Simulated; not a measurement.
Phonons of hypothetical Zr (diamond) at Γ, L = (0.5, 0.0, 0.0), X = (0.5, 0.5, 0.0).

hypothetical Zr (diamond)

```
CELL_PARAMETERS angstrom
      0.00000     3.06861     3.06861
      3.06861     0.00000     3.06861
      3.06861     3.06861     0.00000
ATOMIC_POSITIONS crystal
  Zr 0.25000 0.25000 0.25000
  Zr 0.00000 0.00000 0.00000
```

These are PBEsol (plane waves to 420 eV, PAW, scalar-relativistic) values and carry that method's errors. DFPT wavenumbers on a 14×14×14 k mesh, in cm⁻¹ and rounded to 5; i marks imaginary ones, q is in fractions of the reciprocal vectors of the cell shown, and the three acoustic modes at Γ are left out. The program warned that its band solver left a few bands short of their tolerance. Zr is run without spin polarisation. Zr was placed on the diamond prototype; in this space group it isn't among the measured cells at hand, so it is a hypothetical phase, unless it forms under other conditions; real Zr is hcp (space group No. 194) at ambient conditions and bcc (No. 229) at high temperature. Zr was relaxed with its symmetry unable to fall.

```
q                               wavenumbers (cm⁻¹)
-------------------  -----------------------------
Γ                                        135i (×3)
L = (0.5, 0.0, 0.0)   185i, 95i (×2), 95i (×2), 75
X = (0.5, 0.5, 0.0)  160i (×2), 130i (×2), 55 (×2)
```

The structure is unstable at this level: the lowest mode is 185i cm⁻¹ at L = (0.5, 0.0, 0.0).

Highest mode: 75 cm⁻¹ at L = (0.5, 0.0, 0.0).
